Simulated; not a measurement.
Mg2Ga5 (I4/mmm), relaxed with PBE (plane waves, PAW): a = 8.707 Å, b = 8.707 Å, c = 7.158 Å, α = 90.00°, β = 90.00°, γ = 90.00°.

| Quantity | Value |
|---|---|
| ΔH_f (eV/atom) | -0.12 |

### Question
The same phase is relaxed and computed with r²SCAN in the same code. What are the cell and these values now?

### Answer
a = 8.581 Å, b = 8.581 Å, c = 7.050 Å, α = 90.00°, β = 90.00°, γ = 90.00°.

- ΔH_f (eV/atom) = -0.14

Standing as an ambient phase not checked: Mg2Ga5, I4/mmm (Mg on 8h, Ga on 16n, Ga on 4e). All cells were relaxed under the symmetry of their starts (and spin orders); stability against distortions was not tested throughout. Scalar-relativistic: spin–orbit coupling is off unless named, which matters more the heavier the elements.

Potentials: the later of the program's two PAW sets.

The program is a plane-wave DFT code.

Formation energies count from the lowest solids of the elements computed at the same level, not from gases.
